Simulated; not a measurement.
The relaxed structure here is a generated cell of MoSe2: the first start was made by placing the elements on the sites of a structure type, and the end was not matched to a known phase here, so it may be hypothetical. Known forms of MoSe2 include space group No. 194.

A relaxed structure of MoSe$_{2}$. All values below come from PBEsol (plane waves to 420 eV, PAW, scalar-relativistic).

```
CELL_PARAMETERS angstrom
      6.14360     0.00000     0.00000
      0.00000     6.14360     0.00000
      0.00000     0.00000     3.30185
ATOMIC_POSITIONS crystal
  Mo 0.50000 0.50000 0.50000
  Mo 0.00000 0.00000 0.00000
  Se 0.78450 0.78450 0.50000
  Se 0.28450 0.71550 0.00000
  Se 0.71550 0.28450 0.00000
  Se 0.21550 0.21550 0.50000
```

**Question.** Find the space group and the Wyckoff positions (tolerance 0.01 Å).

**Answer.** Space group P4₂/mnm (No. 136); a = 6.144 Å, b = 6.144 Å, c = 3.302 Å, α = 90.00°, β = 90.00°, γ = 90.00°

```tsv
atom	site	symmetry	x	y	z
Mo	2a	m.mm	0.0000	0.0000	0.0000
Se	4g	m.2m	0.2155	0.2155	0.5000
```

This is the rutile type.

**Question.** Give the shortest distances between elements (the closest pairs, up to four, under 3.6 Å).

**Answer.** Mo–Se 2.47 Å; Mo–Mo 3.30 Å; Se–Se 3.30 Å.

```yaml
volume_per_atom: 20.77 Å³
band_gap: no gap (metallic)
Density of states at the Fermi level: about 0.64 states/eV/atom (0.05 eV Fermi–Dirac broadening, 8×8×14 k-mesh)
```

No spin polarisation in the result.

The run could not lose the symmetry of its start: the end is stationary, and may be a saddle point rather than a minimum.
